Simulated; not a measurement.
Input file for the program:

Input:
```yaml
crystal:
  lattice:
    - [2.709381, 0.0, 0.0]
    - [-1.3546905, 2.3463927746, 0.0]
    - [0.0, 0.0, 4.3314060852]
  atoms:
    - { symbol: Tc, position: [0.3333333333, 0.6666666667, 0.75] }
    - { symbol: Tc, position: [0.6666666667, 0.3333333333, 0.25] }
kpoints:
  mp_grid: { grid: [17, 17, 10] }
basis: { xc_grid: 2 }
hamiltonian:
  xc: lda
  pseudopotentials: { paw: { folder: ./paw }, kind: paw }
scf:
  occupations: { method: gaussian, width: 0.1 }
relax:
  f_tol: 0.01
  max_steps: 60
  cell: { stress_tol: 0.015 }
output: { eigenvalues: true }
```

Output (shortened):

```
Pseudopotential: Tc, paw, valence charge 15
Functional definition: SPW92
Crystal: 2 atoms, lattice volume = 27.536 Å³
Basis set: ecut = 500 eV, 687 PW (Γ), exchange–correlation on 40×40×64 points (8 copies of the dense FFT grid, shifted against one another)
Bands: 19, of which v1, the nominal top of the filled ones, is band 15 counted from 1 (14 counted from 0)
Symmetry: 24 space group operations
Space group: P63/mmc (ITA 194), of the structure as read, at distance tolerance 3.0e-5 Å
k-points: 198 of 2890
SCF iter   1: F=—  HF=-10562.914048 eV  |F-HF|=—  |Δ(HF+E_count)|=         —  Δρ=5.91e-2  dr2=8.93e-1  ethr=3.10e-3  ⟨swp⟩=5.0  Hψ=14918  notcnv=0
preconditioner: auto → none
SCF iter   2: F=—  HF=-10562.663624 eV  |F-HF|=—  |Δ(HF+E_count)|=   2.50e-1  Δρ=3.09e-2  dr2=2.36e-1  ethr=2.98e-3  ⟨swp⟩=2.1  Hψ=6158  notcnv=0  defer=21
SCF iter   3: F=—  HF=-10562.575526 eV  |F-HF|=—  |Δ(HF+E_count)|=   8.81e-2  Δρ=2.23e-3  dr2=8.51e-4  ethr=7.87e-4  ⟨swp⟩=2.9  Hψ=7179  notcnv=0  defer=21
SCF iter   4: F=—  HF=-10562.575375 eV  |F-HF|=—  |Δ(HF+E_count)|=   1.50e-4  Δρ=2.01e-4  dr2=1.08e-5  ethr=2.84e-6  ⟨swp⟩=2.1  Hψ=5827  notcnv=0  defer=21
SCF iter   5: F=—  HF=-10562.575371 eV  |F-HF|=—  |Δ(HF+E_count)|=   3.87e-6  Δρ=3.21e-5  dr2=2.15e-7  ethr=3.61e-8  ⟨swp⟩=2.1  Hψ=5351  notcnv=0  defer=21
SCF iter   6: F=-10562.575371 eV  HF=-10562.575371 eV  |F-HF|=4.15e-9  |Δ(HF+E_count)|=   4.55e-8  Δρ=7.30e-6  dr2=8.67e-9  ethr=3.33e-10  ⟨swp⟩=5.2  Hψ=14991  notcnv=0
SCF 1 converged in 6 iterations: F = -10562.575371 eV  dr2 = 8.67e-9
relax step   1: F+E_penalty+E_count = -10562.57537142 eV  Δ(F+E_penalty+E_count) = +0.000e0 eV  max|allowed force component| = 3.585e-17 eV/Å  Δτ_max = 0.0000 Å  P = +0.104 GPa  Ω = 27.536 Å³  (6 SCF iters, dr2 threshold 1.00e-7 eV, accepted)
Crystal: 2 atoms, lattice volume = 27.555 Å³
iter 1 solved again at ethr=6.48e-10 eV; its pass at ethr=3.10e-3 eV (dr2=1.94e-7 eV) is discarded
SCF iter   1: F=—  HF=-10562.575360 eV  |F-HF|=—  |Δ(HF+E_count)|=         —  Δρ=3.72e-5  dr2=3.02e-7  ethr=6.48e-10  ⟨swp⟩=2.1  Hψ=19037  notcnv=0
preconditioner: auto → none
iter 2 did not close the SCF: its close was put off for the readings that it lacked (scf_convergence_deferred on its scf_iter line)
SCF iter   2: F=-10562.575360 eV  HF=-10562.575360 eV  |F-HF|=7.25e-9  |Δ(HF+E_count)|=   1.05e-7  Δρ=1.33e-5  dr2=1.79e-8  ethr=6.48e-10  ⟨swp⟩=2.9  Hψ=6846  notcnv=0
iter 3 did not close the SCF: its close was put off for the readings that it lacked (scf_convergence_deferred on its scf_iter line)
SCF iter   3: F=-10562.575360 eV  HF=-10562.575360 eV  |F-HF|=5.93e-10  |Δ(HF+E_count)|=   5.68e-9  Δρ=4.12e-6  dr2=1.56e-9  ethr=5.98e-11  ⟨swp⟩=1.0  Hψ=3762  notcnv=0
iter 4 did not close the SCF: its close was put off for the readings that it lacked (scf_convergence_deferred on its scf_iter line)
SCF iter   4: F=-10562.575360 eV  HF=-10562.575360 eV  |F-HF|=1.82e-12  |Δ(HF+E_count)|=  5.17e-10  Δρ=2.60e-7  dr2=5.21e-12  ethr=5.19e-12  ⟨swp⟩=1.2  Hψ=3813  notcnv=0
iter 5 did not close the SCF: its close was put off for the readings that it lacked (scf_convergence_deferred on its scf_iter line)
SCF iter   5: F=-10562.575360 eV  HF=-10562.575360 eV  |F-HF|=0.00e0  |Δ(HF+E_count)|=    0.00e0  Δρ=5.84e-8  dr2=2.69e-13  ethr=1.00e-12  ⟨swp⟩=1.0  Hψ=3762  notcnv=0
SCF iter   6: F=-10562.575360 eV  HF=-10562.575360 eV  |F-HF|=1.82e-12  |Δ(HF+E_count)|=    0.00e0  Δρ=8.04e-9  dr2=1.10e-14  ethr=1.00e-12  ⟨swp⟩=1.0  Hψ=8316  notcnv=0
SCF 2 converged in 6 iterations: F = -10562.575360 eV  dr2 = 1.10e-14
relax step   2: F+E_penalty+E_count = -10562.57536032 eV  Δ(F+E_penalty+E_count) = +1.110e-5 eV  max|allowed force component| = 2.197e-17 eV/Å  Δτ_max = 0.0000 Å  P = -0.140 GPa  Ω = 27.555 Å³  energy of the carried Pulay correction = -8.884e-6 eV  (6 SCF …
Crystal: 2 atoms, lattice volume = 27.544 Å³
iter 1 solved again at ethr=1.76e-10 eV; its pass at ethr=3.10e-3 eV (dr2=5.27e-8 eV) is discarded
SCF iter   1: F=—  HF=-10562.575370 eV  |F-HF|=—  |Δ(HF+E_count)|=         —  Δρ=1.98e-5  dr2=8.23e-8  ethr=1.76e-10  ⟨swp⟩=2.4  Hψ=19420  notcnv=0
preconditioner: auto → none
SCF iter   2: F=—  HF=-10562.575370 eV  |F-HF|=—  |Δ(HF+E_count)|=   2.70e-8  Δρ=7.53e-6  dr2=5.86e-9  ethr=1.76e-10  ⟨swp⟩=2.9  Hψ=6830  notcnv=0
SCF iter   3: F=—  HF=-10562.575370 eV  |F-HF|=—  |Δ(HF+E_count)|=   1.48e-9  Δρ=2.17e-6  dr2=4.73e-10  ethr=1.95e-11  ⟨swp⟩=1.0  Hψ=3762  notcnv=0
iter 4 did not close the SCF: its close was put off for the readings that it lacked (scf_convergence_deferred on its scf_iter line)
SCF iter   4: F=-10562.575370 eV  HF=-10562.575370 eV  |F-HF|=7.28e-12  |Δ(HF+E_count)|=  1.27e-10  Δρ=1.22e-7  dr2=1.30e-12  ethr=1.58e-12  ⟨swp⟩=1.2  Hψ=3823  notcnv=0
iter 5 did not close the SCF: its close was put off for the readings that it lacked (scf_convergence_deferred on its scf_iter line)
SCF iter   5: F=-10562.575370 eV  HF=-10562.575370 eV  |F-HF|=0.00e0  |Δ(HF+E_count)|=  3.64e-12  Δρ=2.50e-8  dr2=6.95e-14  ethr=1.00e-12  ⟨swp⟩=1.0  Hψ=3762  notcnv=0
iter 6 did not close the SCF: its close was put off for the readings that it lacked (scf_convergence_deferred on its scf_iter line)
SCF iter   6: F=-10562.575370 eV  HF=-10562.575370 eV  |F-HF|=0.00e0  |Δ(HF+E_count)|=    0.00e0  Δρ=4.86e-9  dr2=4.14e-15  ethr=1.00e-12  ⟨swp⟩=1.0  Hψ=3762  notcnv=0
iter 7 did not close the SCF: its close was put off for the readings that it lacked (scf_convergence_deferred on its scf_iter line)
SCF iter   7: F=-10562.575370 eV  HF=-10562.575370 eV  |F-HF|=1.82e-12  |Δ(HF+E_count)|=  1.82e-12  Δρ=6.46e-10  dr2=9.51e-17  ethr=1.00e-12  ⟨swp⟩=1.0  Hψ=3762  notcnv=0
SCF iter   8: F=-10562.575370 eV  HF=-10562.575370 eV  |F-HF|=3.64e-12  |Δ(HF+E_count)|=  1.82e-12  Δρ=1.66e-10  dr2=5.89e-18  ethr=1.00e-12  ⟨swp⟩=2.0  Hψ=9339  notcnv=0
SCF 3 converged in 8 iterations: F = -10562.575370 eV  dr2 = 5.89e-18
relax step   3: F+E_penalty+E_count = -10562.57537032 eV  Δ(F+E_penalty+E_count) = +1.098e-6 eV  max|allowed force component| = 4.337e-17 eV/Å  Δτ_max = 0.0000 Å  P =  0.000 GPa  Ω = 27.544 Å³  energy of the carried Pulay correction = -3.781e-6 eV  (8 SCF iters, accepted)
Crystal: 2 atoms, lattice volume = 27.544 Å³
iter 1 solved again at ethr=4.29e-9 eV; its pass at ethr=3.10e-3 eV (dr2=1.29e-6 eV) is discarded
SCF iter   1: F=—  HF=-10562.575374 eV  |F-HF|=—  |Δ(HF+E_count)|=         —  Δρ=8.39e-7  dr2=1.89e-11  ethr=4.29e-9  ⟨swp⟩=4.0  Hψ=27600  notcnv=0
preconditioner: auto → none
SCF iter   2: F=—  HF=-10562.575374 eV  |F-HF|=—  |Δ(HF+E_count)|=   1.42e-7  Δρ=4.38e-7  dr2=8.21e-12  ethr=1.00e-12  ⟨swp⟩=2.6  Hψ=6999  notcnv=0
iter 3 did not close the SCF: its close was put off for the readings that it lacked (scf_convergence_deferred on its scf_iter line)
SCF iter   3: F=-10562.575374 eV  HF=-10562.575374 eV  |F-HF|=3.64e-12  |Δ(HF+E_count)|=  1.82e-12  Δρ=1.71e-7  dr2=6.80e-13  ethr=1.00e-12  ⟨swp⟩=1.0  Hψ=3762  notcnv=0
iter 4 did not close the SCF: its close was put off for the readings that it lacked (scf_convergence_deferred on its scf_iter line)
SCF iter   4: F=-10562.575374 eV  HF=-10562.575374 eV  |F-HF|=1.82e-12  |Δ(HF+E_count)|=  3.64e-12  Δρ=2.87e-8  dr2=1.25e-13  ethr=1.00e-12  ⟨swp⟩=1.0  Hψ=3762  notcnv=0
iter 5 did not close the SCF: its close was put off for the readings that it lacked (scf_convergence_deferred on its scf_iter line)
SCF iter   5: F=-10562.575374 eV  HF=-10562.575374 eV  |F-HF|=0.00e0  |Δ(HF+E_count)|=  5.46e-12  Δρ=3.85e-9  dr2=2.96e-15  ethr=1.00e-12  ⟨swp⟩=1.0  Hψ=3762  notcnv=0
iter 6 did not close the SCF: its close was put off for the readings that it lacked (scf_convergence_deferred on its scf_iter line)
SCF iter   6: F=-10562.575374 eV  HF=-10562.575374 eV  |F-HF|=0.00e0  |Δ(HF+E_count)|=  3.64e-12  Δρ=1.20e-9  dr2=3.39e-16  ethr=1.00e-12  ⟨swp⟩=1.0  Hψ=3762  notcnv=0
SCF iter   7: F=-10562.575374 eV  HF=-10562.575374 eV  |F-HF|=0.00e0  |Δ(HF+E_count)|=    0.00e0  Δρ=2.91e-10  dr2=1.78e-17  ethr=1.00e-12  ⟨swp⟩=1.9  Hψ=8946  notcnv=0
SCF 4 converged in 7 iterations: F = -10562.575374 eV  dr2 = 1.78e-17
relax step   4: F+E_penalty+E_count = -10562.57537378 eV  Δ(F+E_penalty+E_count) = -3.461e-6 eV  max|allowed force component| = 4.742e-17 eV/Å  Δτ_max = 0.0000 Å  P = +0.000 GPa  Ω = 27.544 Å³  stress off target by 1.39e-3 GPa  SCF on the basis re-selected at …
basis re-selected at this cell: Δ(F+E_penalty+E_count) = -3.461e-6 eV, ΔP = +0.000 GPa vs the last step
the relaxation is at rest under the 24 symmetry operations that the run kept from its start: a minimum is not shown …
SCF converged after 7 iterations
Stability not checked: this state was not tested for a lower state beside it, because too few of the mixer's solves of this state at the end of the SCF gave a …
Free energy (F): -10562.575374 eV
Harris-Foulkes:  -10562.575374 eV  (|F-HF|=0.00e0)
Internal energy: -10562.566789 eV  (E = F + TS)
E sigma→0 (E₀):  -10562.571082 eV
Entropy (-TS):   -0.008584 eV (-4.292 meV/atom)
Fermi energy:    23.070067 eV
--- Per-component energies (eV) ---
  E_band       = -74.696404
  E_kinetic    = 1249.643921
  E_local      = -2311.811862  (includes V_loc(G=0)·N_el)
  E_nonlocal   = 586.166619
  E_hartree    = 620.180011
  E_xc         = -476.647522
  E_vxc        = -589.780377  (∫ρ·V_xc dr)
  E_paw        = -6327.578881  (= ΣΔE_a)
  E_vpaw       = -249.274739  (= ΣTr[D̂ρ^β])
  E_aug_tail   = 0.000011  (compensation charges beyond the density's cutoff)
  E_ewald      = -3903.542530
  E_core_change = 1.023442  (= ΣΔE_core)
  E_smearing   = -0.008584  (= −TS)
  E_closure    = 0.000000  (closes the sum)
  Σ components = -10562.575374   (vs F -10562.575374, Δ=0.00e0)
  [band-id]    e_kinetic+e_local+e_nonlocal+2·e_hartree+e_vxc+e_vpaw+e_augmentation_tail = -74.696404   (vs E_band -74.696404, Δ=-1.91e-7)
--- Forces (eV/Å), atoms counted from 1 ---
  atom   1  Tc     0.00000000     0.00000000     0.00000000
  atom   2  Tc     0.00000000     0.00000000     0.00000000
  max |Σ_I F_I| component: 2.31e-18 eV/Å
--- Stress (GPa, compression-positive) ---
       -0.000073       0.000000       0.000000
        0.000000      -0.000073       0.000000
        0.000000       0.000000       0.001395
  P = ⅓ Tr σ = 0.0004 GPa (0.004 kbar)
--- Band table (eV; the first three rows and the last of 198) ---
  k-point 0: bands = ["-43.5615", "-43.2734", "-16.3370", "-15.0698", "-15.0698", "-14.8548", "-14.8548", "-14.8047", "15.6094", "17.4081", "21.4349", "21.4349", "21.5492", "22.2100", "22.2100", "22.9259", "22.9259", "24.9495", "25.7803"]
  k-point 1: bands = ["-43.5546", "-43.2806", "-16.3017", "-15.0646", "-15.0646", "-14.8601", "-14.8601", "-14.8448", "15.7258", "17.4468", "21.3700", "21.3700", "21.4857", "22.1371", "22.1371", "23.0907", "23.0907", "24.6044", "25.7930"]
  k-point 2: bands = ["-43.5346", "-43.3015", "-16.1987", "-15.0495", "-15.0495", "-14.9601", "-14.8756", "-14.8756", "16.0601", "17.5507", "21.2520", "21.2520", "21.3167", "21.9476", "21.9476", "23.4984", "23.4984", "23.7475", "25.7938"]
  k-point 197: bands = ["-43.2356", "-43.2356", "-16.0371", "-16.0371", "-15.6793", "-15.6793", "-15.0745", "-15.0745", "18.9407", "18.9407", "19.7434", "19.7434", "21.2572", "21.2572", "23.0231", "23.0231", "25.8839", "25.8839", "32.5454"]
--- Relaxed structure (3 steps of the walk, 2 accepted, 1 SCFs on fresh bases) ---
  F+E_penalty+E_count = -10562.57537378 eV   max|allowed force component| = 4.742e-17 eV/Å   (the final SCF, on the basis selected at the relaxed cell)
  cell:  # Å, volume = 27.5442 Å³
    - [2.709664933562605, 0.0, 0.0]
    - [-1.3548324667813025, 2.3466386682090894, 0.0]
    - [0.0, 0.0, 4.331800859161951]
  atoms:
    - { symbol: Tc, position: [0.3333333333333333, 0.6666666666666666, 0.7499999999999999] }
    - { symbol: Tc, position: [0.6666666666666666, 0.3333333333333333, 0.24999999999999997] }
```

Cost: around 29 core-seconds (rough) on shared cores.

Space group P6_3/mmc (hcp (Mg type)). Symmetry was held in the LDA relaxation. No spin polarisation was allowed. Scalar-relativistic: spin–orbit coupling is off unless named, which matters more the heavier the elements.

Potentials: the earlier of the program's two PAW sets. The files were generated under PBE; for other functionals the program regenerates the frozen cores, and for LDA and PBEsol the local potential too.

The program is a plane-wave DFT code.
